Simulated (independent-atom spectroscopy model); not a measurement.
Calculated: specular X-ray reflectivity by Parratt recursion with Névot-Croce roughness and Henke factors; no beam divergence or background; θ is the grazing angle of incidence, not 2θ. Photon energy 10000 eV (λ = 1.2398 Å).

Task: A film of CoSi₂ lies on Si (density 2.33 g/cm³, roughness 0.7 nm). What thickness, density and surface roughness give this curve?

| θ (°) | log₁₀ R |
| --- | --- |
| 0.1 | -0.02 |
| 0.15 | -0.04 |
| 0.2 | -0.13 |
| 0.25 | -0.44 |
| 0.3 | -1.29 |
| 0.35 | -1.99 |
| 0.4 | -1.77 |
| 0.45 | -2.02 |
| 0.5 | -2.68 |
| 0.55 | -2.93 |
| 0.6 | -2.68 |
| 0.65 | -2.79 |
| 0.7 | -3.22 |
| 0.75 | -3.67 |
| 0.8 | -3.44 |
| 0.85 | -3.38 |
| 0.9 | -3.61 |
| 0.95 | -4.07 |
| 1 | -4.14 |
| 1.05 | -3.96 |
| 1.1 | -4.03 |
| 1.15 | -4.33 |
| 1.2 | -4.65 |
| 1.25 | -4.56 |
| 1.3 | -4.50 |
| 1.35 | -4.64 |
| 1.4 | -4.94 |
| 1.45 | -5.09 |
| 1.5 | -5.01 |
| 1.55 | -5.04 |
| 1.6 | -5.23 |
| 1.65 | -5.47 |
| 1.7 | -5.52 |
| 1.75 | -5.50 |
| 1.8 | -5.58 |
| 1.85 | -5.78 |
| 1.9 | -5.94 |
| 1.95 | -5.97 |
| 2 | -6.01 |
| 2.05 | -6.13 |

Result: The curve was made with thickness 15.1 nm, density 4.21 g/cm³ and roughness 0.46 nm. In a fit the fringe spacing fixes the thickness, the fringe contrast, and the critical angle where the film's is the higher one, the density, and the decay at high angle the roughness. Three successive clear minima on this grid, from 1.2° to 1.7°, give λ/(2Δsin θ) ≈ 14 nm without a refraction correction.
